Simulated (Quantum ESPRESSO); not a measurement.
## Band energies of Rb2O at -3 % isotropic strain

```
Rb2O
1.0
    2.28189     1.31745     3.77637
   -2.28189     1.31745     3.77637
    0.00000    -2.63490     3.77637
O Rb
1 2
Direct
  0.00000   0.00000   0.00000
  0.24989   0.24989   0.24989
  0.75011   0.75011   0.75011
```

PBEsol (Quantum ESPRESSO, PseudoDojo norm-conserving, 84 Ry, no spin-orbit coupling); path ΓLB1,BZΓX,QFP1Z,LP; energies in eV from the valence-band maximum.

| k (1/Å) | point | band 8 | band 9 | band 10 | band 11 | band 12 | band 13 | band 14 | band 15 |
|---|---|---|---|---|---|---|---|---|---|
| 0.00 | Γ | -9.77 | -9.75 | -0.91 | -0.89 | -0.89 | 1.80 | 4.49 | 4.49 |
| 0.48 |  | -10.09 | -9.91 | -0.64 | -0.59 | -0.57 | 3.30 | 5.40 | 5.45 |
| 0.84 | L | -10.51 | -10.15 | -0.37 | -0.35 | -0.28 | 3.65 | 6.20 | 6.31 |
| 1.07 |  | -10.01 | -9.97 | -0.35 | -0.34 | -0.25 | 3.43 | 6.34 | 6.42 |
| 1.52 | B1 | -9.42 | -9.42 | -0.37 | -0.35 | -0.09 | 3.15 | 5.74 | 5.82 |
| 1.52 | B | -9.42 | -9.42 | -0.37 | -0.35 | -0.09 | 3.15 | 5.74 | 5.82 |
| 1.99 |  | -9.99 | -9.96 | -0.37 | -0.35 | -0.27 | 3.44 | 6.39 | 6.39 |
| 2.22 | Z | -10.49 | -10.16 | -0.37 | -0.37 | -0.32 | 3.68 | 6.25 | 6.25 |
| 2.43 |  | -10.27 | -10.04 | -0.46 | -0.45 | -0.45 | 3.58 | 5.92 | 5.92 |
| 2.95 |  | -9.79 | -9.76 | -0.92 | -0.87 | -0.87 | 1.91 | 4.54 | 4.54 |
| 3.05 | Γ | -9.77 | -9.75 | -0.91 | -0.89 | -0.89 | 1.80 | 4.49 | 4.49 |
| 3.36 |  | -9.90 | -9.71 | -0.88 | -0.79 | -0.66 | 2.65 | 4.76 | 4.97 |
| 3.87 |  | -10.12 | -9.47 | -0.33 | -0.29 | -0.29 | 3.17 | 5.66 | 6.62 |
| 4.08 | X | -9.78 | -9.38 | -0.56 | -0.13 | -0.12 | 3.01 | 5.81 | 6.37 |
| 4.08 | Q | -9.78 | -9.38 | -0.56 | -0.13 | -0.12 | 3.01 | 5.81 | 6.37 |
| 4.20 |  | -9.64 | -9.35 | -0.73 | -0.07 | -0.05 | 2.88 | 5.85 | 6.09 |
| 4.43 | F | -9.51 | -9.32 | -0.90 | 0.00 | 0.00 | 2.69 | 5.72 | 5.91 |
| 4.77 | P1 | -9.78 | -9.38 | -0.58 | -0.13 | -0.12 | 2.99 | 5.80 | 6.36 |
| 5.11 |  | -10.15 | -9.84 | -0.40 | -0.30 | -0.28 | 3.39 | 6.36 | 6.50 |
| 5.37 | Z | -10.49 | -10.16 | -0.37 | -0.37 | -0.32 | 3.68 | 6.25 | 6.25 |
| 5.37 | L | -10.51 | -10.15 | -0.37 | -0.35 | -0.28 | 3.65 | 6.20 | 6.31 |
| 5.46 |  | -10.34 | -10.12 | -0.37 | -0.34 | -0.27 | 3.60 | 6.24 | 6.35 |
| 5.95 | P | -9.78 | -9.38 | -0.58 | -0.13 | -0.12 | 2.99 | 5.80 | 6.36 |

The PBEsol gap is indirect, 1.80 eV, from F to Γ; the smallest direct gap is 2.69 eV.

Geometry strained from the cell relaxed with PBEsol, atoms relaxed again.

The structure is a Materials Project entry; no match was found in the copy of COD used, and its stability was not checked.
